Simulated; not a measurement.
Al2O3:
```
CELL_PARAMETERS angstrom
      2.91808     0.00000     0.00000
     -1.45904     2.52713     0.00000
      0.00000     0.00000    35.00000
ATOMIC_POSITIONS crystal
  O  0.66667 0.33333 0.43951
  Al 0.00000 0.00000 0.45698
  O  0.00000 0.00000 0.50524
  Al 0.33333 0.66667 0.54193
  O  0.66667 0.33333 0.56049
```
The layer is periodic in x and y and isolated along z.

In-plane strain on the r²SCAN+D4-relaxed layer, atoms relaxed; plane-wave PAW r²SCAN+D4. Band edges on the k-mesh, from the upper vacuum level. Strained cells keep their symmetry and size, so buckling under compression is not allowed; words on stability below refer to the unstrained layer.

```csv
strain x / y (%),ΔE (meV/atom),tension xx (N/m),tension yy (N/m),thickness (Å),VBM (eV),CBM (eV)
-4 / -4,[?],[?],[?],[?],[?],[?]
-2 / -2,13.5,-7.60,-7.60,4.29,-9.35,-5.84
-1 / 0,[?],[?],[?],[?],[?],[?]
0 / 0,0.0,0.00,0.00,4.23,-9.06,-5.85
1 / 0,0.9,2.02,1.39,4.22,-8.99,-5.85
2 / 2,12.5,6.51,6.51,4.18,-8.78,-5.88
4 / 4,47.9,12.04,12.04,4.13,-8.52,-5.91
```

Question: Some entries are withheld; supply them.

Answer: 
- -1 / 0, ΔE (meV/atom): 1.0
- -1 / 0, tension xx (N/m): -2.19
- -1 / 0, tension yy (N/m): -1.45
- -1 / 0, thickness (Å): 4.25
- -1 / 0, VBM (eV): -9.13
- -1 / 0, CBM (eV): -5.84
- -4 / -4, ΔE (meV/atom): 55.9
- -4 / -4, tension xx (N/m): -16.43
- -4 / -4, tension yy (N/m): -16.43
- -4 / -4, thickness (Å): 4.35
- -4 / -4, VBM (eV): -9.65
- -4 / -4, CBM (eV): -5.87

Space group P3m1 (polar In2Se3 (zinc-blende-like)-type). The layer was typed in or built on a layer type; whether it exists free-standing was not checked. The cell was relaxed with r²SCAN+D4 under the symmetry of its start; its stability against distortions is not shown here.

Potentials: the later of the program's two PAW sets.

Edges and masses are those of Kohn–Sham bands, whose gap is no quasiparticle gap.
